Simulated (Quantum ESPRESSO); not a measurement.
# Planted mistakes on one cell of PSiO3F3

Calculated results; nothing here was measured. They come from pw.x of Quantum ESPRESSO 7.5, a plane-wave density functional program, with PseudoDojo standard norm-conserving files (v0.5 for PBE, v0.4.1 for LDA and PBEsol). The cells are made up: elements, strain and atom displacements were drawn at random, and nothing was relaxed. There is no spin polarisation, spin-orbit coupling or dispersion term.

The cell has 9 sites of a quartz lattice. Sites 1 to 3 hold empty P Si; sites 4 to 9 hold O F O O F F. Cell vectors in Å: (5.168, -0.051, -0.063); (-2.628, 4.385, -0.014); (-0.070, -0.058, 5.620). Settings: PBE, cutoff 1143 eV, 5 x 5 x 4 k mesh shifted by half a step, Fermi-Dirac smearing of 0.025 eV.

The intended run has a self-consistency threshold of 1e-07 eV, a smearing term of 0.000 eV, a pressure of -13.40 GPa and 15 iterations. Each further run changes one thing: all lengths scaled by 1.0077; atoms of sites 4 and 8 exchanged; cutoff 626 eV; files of PBEsol; k mesh 1 x 1 x 1; one electron added; smearing 0.52 eV; threshold 0.2 eV. A coarse mesh keeps the shift, and a charged cell sits in a uniform background.

```
run,change of free energy (eV),smearing term -TS (eV),change of P (GPa),largest change of a force component (eV/Å),iterations
A,0.033,0.000,-0.37,0.316,7
B,-1.653,0.000,-1.28,5.870,12
C,-0.315,-0.805,2.59,1.243,13
D,-0.287,0.000,-0.38,0.522,14
E,12.167,0.000,-2.17,0.289,15
F,3.930,-0.007,22.67,3.687,13
G,0.258,0.000,-1.27,0.309,15
H,9.212,0.000,-50.24,0.175,14
```

A rerun of the intended cell at 1437 eV and k mesh 7 x 7 x 6 moved values by no more than 0.003 eV in the cell's energy, 0.02 GPa in stress and 0.002 eV/Å in force.

Question: which change belongs to which run?

## Worked reading

Run A has the fewest iterations, as a run stopped early does. Run C has the largest smearing term, as wide smearing gives. Run H has a higher energy and the largest fall in pressure, as too small a basis gives. Run G changes the volume by a factor of 1.0233; minus its pressure change over the logarithm of that factor, 55 GPa, is a rough bulk modulus with clamped atoms. Energies from files of another functional, or of a charged cell, have another zero and say nothing on stability; the pressure of a charged cell rests on the program's zero of potential too.

## Key

| run | change |
| --- | --- |
| A | threshold 0.2 eV |
| B | atoms of sites 4 and 8 exchanged |
| C | smearing 0.52 eV |
| D | k mesh 1 x 1 x 1 |
| E | files of PBEsol |
| F | one electron added |
| G | all lengths scaled by 1.0077 |
| H | cutoff 626 eV |